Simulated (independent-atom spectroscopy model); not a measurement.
**Cs₂CdFeC₆N₆: ion backscattering**

Material: Cs₂CdFeC₆N₆, density 3.12 g/cm³ (from a DFT-relaxed cell). Simulated ion backscattering from a thin film (Rutherford cross sections with L'Ecuyer screening, mean atomic weights, no energy loss or resonances); ideal resolution, and atoms about as light as the ion give no peak.

Conditions: 2 MeV ⁴He ions, scattering angle 160°.

| energy (keV) | assignment | relative intensity | kinematic factor | cross section (b/sr) |
| --- | --- | --- | --- | --- |
| 521 | C | 2.9 | 0.2604 | 0.0397 |
| 639 | N | 4.2 | 0.3194 | 0.0574 |
| 1514 | Fe | 11.2 | 0.7569 | 0.919 |
| 1742 | Cd | 38.1 | 0.8709 | 3.14 |
| 1779 | Cs | 100.0 | 0.8897 | 4.12 |
